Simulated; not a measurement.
YOF (R-3m) was relaxed and computed twice (plane waves, PAW), once with HSE06 and once with LDA.

|  | run 1 | run 2 |
|---|---|---|
| cell | a = 3.7913 Å, b = 3.7913 Å, c = 18.9350 Å, α = 90.00°, β = 90.00°, γ = 120.00° | a = 3.7377 Å, b = 3.7377 Å, c = 18.5732 Å, α = 90.00°, β = 90.00°, γ = 120.00° |
| gap (eV) | 6.65 | 4.96 |
| B₀ by P(V) fit (GPa) | 135 | 158 |

Question: Which run used which functional?

Answer: Run 1 is HSE06, run 2 is LDA.

Standing as an ambient phase not checked: YOF, R-3m (Y on 6c, O on 6c, F on 6c). All cells were relaxed under the symmetry of their starts (and spin orders); stability against distortions was not tested throughout. Named crystals with no word on spin ran without spin polarisation. Spin–orbit coupling is left out wherever it is not named.

Potentials: the earlier of the program's two PAW sets. The files were generated under PBE; for other functionals the program regenerates the frozen cores, and for LDA and PBEsol the local potential too.

The program is a plane-wave DFT code.
